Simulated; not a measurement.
Input:

PbS:
Space group P6₃/mmc (No. 194); a = b = 4.1236 Å, c = 7.3334 Å, α = β = 90.00°, γ = 120.00°

| atom | site | symmetry | x | y | z |
|---|---|---|---|---|---|
| Pb | 2a | -3m. | 0.0000 | 0.0000 | 0.0000 |
| S | 2c | -6m2 | 0.3333 | 0.6667 | 0.2500 |

This is the r²SCAN-relaxed structure.

Task: All from r²SCAN in a plane-wave PAW code, unless another level is named. Predict the Bader charges.

Result: Pb +1.05, S -1.05 e.

Space group P6_3/mmc (NiAs type). The start of the workflow was typed in or built on a structure type; neither database checked (COD, Materials Project) lists it. It is not the phase usual at ambient conditions (space group No. 225). The r²SCAN relaxation kept the symmetry of its start; its stability against distortions is not shown here. Spin–orbit coupling is left out wherever it is not named.

Potentials: the earlier of the program's two PAW sets. The files were generated under PBE; for other functionals the program regenerates the frozen cores, and for LDA and PBEsol the local potential too.
